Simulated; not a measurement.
TlBr (CsCl type)

```xyz
4
Lattice="8.1064 0.0000 0.0000 4.0532 4.0532 0.0000 4.0532 0.0000 4.0532" Properties=species:S:1:pos:R:3 pbc="T T T"
Tl     0.0000     0.0000     0.0000
Tl     4.0532     0.0000     0.0000
Br    10.1330     2.0266     2.0266
Br     6.0798     2.0266     2.0266
```

The atoms are displaced by Q × the pattern below (from a DFPT mode at R = (0.5, 0.5, 0.5), largest move 1; Q in Å), at fixed cell. It is one choice among 3 degenerate patterns. (q is in reciprocal vectors of the primitive cell; the cell shown is doubled to hold the pattern.)

```csv
atom,x,y,z
Tl1,0.000,0.000,-1.000
Tl2,0.000,0.000,1.000
```

Atoms not listed stay in place.

Computed with PBE (plane waves to 420 eV, PAW, scalar-relativistic). k mesh 8×8×8 (Γ-centred), Fermi-Dirac smearing 0.05 eV. E stands for the smeared free energy. Spin-orbit coupling is left out, though Tl is heavy. TlBr was relaxed with its symmetry unable to fall. The zero of ΔE is the undisplaced structure.

| Q (Å) | ΔE (meV/cell) |
|---|---|
| -0.1000 | 9.9 |
| -0.0833 | 6.8 |
| -0.0667 | withheld |
| -0.0500 | 2.4 |
| -0.0333 | 1.1 |
| -0.0167 | 0.3 |
| 0.0000 | 0.0 |
| 0.0167 | 0.3 |
| 0.0333 | 1.1 |
| 0.0500 | 2.4 |
| 0.0667 | withheld |
| 0.0833 | 6.8 |
| 0.1000 | 9.9 |

Problem. Fit an even polynomial form (powers 2, 4) to the given rows and predict ΔE at Q = -0.0667.

Solution. Least squares on the 11 given rows: ΔE = (959.5)·Q² + (3028)·Q⁴, in meV/cell with Q in Å; root-mean-square residual 0.02 meV/cell. At -0.0667 the fit gives 4.3 meV/cell; the calculation gives 4.3 meV/cell, the same to the digits shown. The quadratic term alone would give 4.3 meV/cell.

(For displaced atoms, the force is minus the slope of the energy, and its curvature is a force constant, which sets phonon frequencies.)
